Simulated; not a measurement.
Here is the system:

Ga2Se3:
```yaml
crystal:
  lattice:
    - [3.40251, 5.99158, 0.00000]
    - [-3.40251, 5.99158, 0.00000]
    - [-2.15735, 0.00000, 6.41320]
  atoms:
    - { symbol: Ga, position: [0.28087, 0.21761, 0.50507] }
    - { symbol: Ga, position: [0.78239, 0.71913, 0.00507] }
    - { symbol: Ga, position: [0.58450, 0.58626, 0.50106] }
    - { symbol: Ga, position: [0.41374, 0.41550, 0.00106] }
    - { symbol: Se, position: [0.74042, 0.41500, 0.88672] }
    - { symbol: Se, position: [0.58500, 0.25958, 0.38672] }
    - { symbol: Se, position: [0.21912, 0.95338, 0.36246] }
    - { symbol: Se, position: [0.04662, 0.78088, 0.86246] }
    - { symbol: Se, position: [0.90155, 0.61376, 0.39228] }
    - { symbol: Se, position: [0.38624, 0.09845, 0.89228] }
```

This is the PBE-relaxed structure.

Problem. All from DFT-PBE with PAW potentials, unless another level is named. Predict the formation energy from the elements (no fitted shifts).

Solution. -0.59 eV/atom.

Problem. What about the band gap?

Solution. 1.04 eV (direct).

Problem. What about the valence-band maximum?

Solution. at Γ.

Space group Cc. The workflow started from a Materials Project entry (that database holds measured and hypothetical structures alike); the Crystallography Open Database files this formula in space group No. 9, but the cells were not matched. Whether it is the stable phase at ambient conditions was not checked. The cell was relaxed with PBE under the symmetry of its start; whether a distortion lowers the energy is not shown. The references are the lowest solids computed at this level, not always the standard phases. Scalar-relativistic: spin–orbit coupling is off unless named, which matters more the heavier the elements.

Potentials: the later of the program's two PAW sets.
